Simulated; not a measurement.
InN (wurtzite, P6_3mc) at seven volumes, the unnamed program at the HSE06 level (PAW), shape and atoms relaxed at each. One row is withheld.

| V (Å³/atom) | P (GPa) | gap on the k-mesh (eV) |
|---|---|---|
| 14.059 | 16.79 | 1.09 |
| 14.522 | ? | ? |
| 14.986 | 4.70 | 0.84 |
| 15.449 | 0.00 | 0.72 |
| 15.913 | -3.99 | 0.59 |
| 16.376 | -7.37 | 0.47 |
| 16.840 | -10.22 | 0.36 |

Task: Fit the shown pressures and predict the withheld one.

Result: Third-order Birch–Murnaghan: P = (3/2)B₀(x^(7/2) − x^(5/2))[1 + (3/4)(B′ − 4)(x − 1)] with x = (V₀/V)^(2/3). Least squares on the six rows gives V₀ = 15.449 Å³/atom, B₀ = 144.0 GPa, B′ = 4.50. At V = 14.522, x = 1.0421 and P = 10.24 GPa. The run itself gave 10.25 GPa.

Task: Do the same for the gap.

Result: A parabola in y = ln(V/V₀) gives E_g = 0.72 + (-4.1)y + (-1)y² eV; at y = -0.0619 the fit, before its coefficients are rounded, gives 0.96 eV. The run gave 0.96 eV.

The HSE06 relaxation kept the symmetry of its start. Spin–orbit coupling is left out wherever it is not named.

Potentials: the later of the program's two PAW sets.
